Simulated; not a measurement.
Method: DFT PBE, scalar-relativistic, plane waves, PAW. All cells share a 420 eV cutoff and Γ-centred k meshes spaced at most about 0.3 Å⁻¹ (about 0.25 or finer for metals, 2π included). No spin polarisation.

Temperature and zero-point effects are left out.

Compare these two cells of LuAl4Pt, each relaxed at this level.

A.

```xyz
6
Lattice="4.3748 0.0000 0.0000 -2.1874 3.7887 0.0000 0.0000 0.0000 6.3367" Properties=species:S:1:pos:R:3 pbc="T T T"
Lu    0.0000    0.0000    0.0000
Al    0.0000    2.5258    4.5864
Al    0.0000    2.5258    1.7503
Al    2.1874    1.2629    4.5864
Al    2.1874    1.2629    1.7503
Pt    0.0000    0.0000    3.1683
```

B.

```xyz
6
Lattice="3.0421 0.0000 0.0000 0.0000 3.0421 0.0000 0.0000 0.0000 12.7599" Properties=species:S:1:pos:R:3 pbc="T T T"
Lu    0.0000    0.0000    6.3800
Al    1.5210    1.5210    4.1654
Al    1.5210    1.5210   11.2058
Al    1.5210    1.5210    1.5541
Al    1.5210    1.5210    8.5945
Pt    0.0000    0.0000    0.0000
```

Question: Which would you expect to be lower, and how large is the difference?

Answer: A is lower, by 117 meV/atom. A has space group P6/mmm (No. 191), 17.5 Å³/atom and no gap on its mesh; B has space group P4/mmm (No. 123), 19.7 Å³/atom and no gap. Counting all near atoms (those within 1.25 times the shortest distance at each site; a plus sign parts nearer from farther groups; a slash parts the counts of unlike sites), A has Lu 14, Al 3+7, Pt 14 and B has Lu 12, Al 1+8/5+5, Pt 8+4. The denser one is the lower, and pressure would at first widen the difference. In A, Lu has 12 Al at 3.07 Å and 2 Pt at 3.17 Å; Al is surrounded by 3 Al at 2.53 Å, 1 Al at 2.84 Å, 3 Pt at 2.90 Å and 3 Lu at 3.07 Å; around Pt lie 12 Al at 2.90 Å and 2 Lu at 3.17 Å. In B, around Lu lie 4 Lu at 3.04 Å and 8 Al at 3.09 Å; Al on its first site is surrounded by 1 Al at 2.61 Å, 4 Al at 3.04 Å and 4 Lu at 3.09 Å; Pt has 8 Al at 2.65 Å and 4 Pt at 3.04 Å; 1 more site not described. Both come from invented guesses.

Spin–orbit coupling, which can matter for Pt, is left out. Cells relaxed within their symmetry can be saddle points.
